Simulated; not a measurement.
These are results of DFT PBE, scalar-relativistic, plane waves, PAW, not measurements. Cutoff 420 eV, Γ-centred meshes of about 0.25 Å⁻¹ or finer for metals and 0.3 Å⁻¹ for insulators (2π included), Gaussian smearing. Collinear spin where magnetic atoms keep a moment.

A search for MnAl2B3 relaxed 21 candidates briefly (structure types from databases with the species swapped, cells proposed by chemical analogy and random cells on Wyckoff sites, of up to 12 atoms) and refined the best few, then tested the leader with random kicks, phonons and opposed magnetic orders.

Energies over the elements count from the elements' standard structures at the same level, with no fitted energy shifts.

Problem. Which structure came out lowest?

Solution. Space group P-3m1 (No. 164), trigonal, a = 2.987 Å, c = 15.972 Å. Around Mn lie 6 B at 2.21 Å and 6 B at 2.38–2.40 Å; around Al on its first site lie 6 B at 2.34–2.36 Å and 9 Al at 2.83–2.99 Å; Al on its second site is surrounded by 12 Al at 2.81–2.99 Å; B on its first site is surrounded by 3 B at 1.72 Å, 3 Al at 2.36 Å and 3 Mn at 2.38 Å; B on its second site is surrounded by 3 B at 1.72 Å, 3 Al at 2.34 Å and 3 Mn at 2.40 Å; 1 more site not described. It came from a cell proposed by chemical analogy (P-3m1), after a change of magnetic order. Its energy over the elements is −0.12 eV/atom, and it has no gap on the mesh, with opposed moments up to 2.1 μB. Its phonons show no imaginary mode at Γ, the only point computed. With its atoms moved at random it came back.

```
Mn Al B
1.0
     2.98675    0.00000    0.00000
    -1.49337    2.58660    0.00000
     0.00000    0.00000   15.97214
Mn Al B
2 4 6
Direct
  0.00000 0.00000 0.08632
  0.00000 0.00000 0.91368
  0.00000 0.00000 0.71003
  0.00000 0.00000 0.28997
  0.66667 0.33333 0.56957
  0.33333 0.66667 0.43043
  0.33333 0.66667 0.18914
  0.66667 0.33333 0.19092
  0.33333 0.66667 0.00004
  0.66667 0.33333 0.99996
  0.66667 0.33333 0.81086
  0.33333 0.66667 0.80908
```

It is the lowest that this search found, not a proven ground state; larger cells weren't tried, and a mixture of other phases may lie lower. The runs of the search kept here took about 110 CPU minutes on Intel(R) Xeon(R) 6975P-C (Granite Rapids), a shared host. Some types were kept out of the candidates beforehand, so the set may lack a known form.
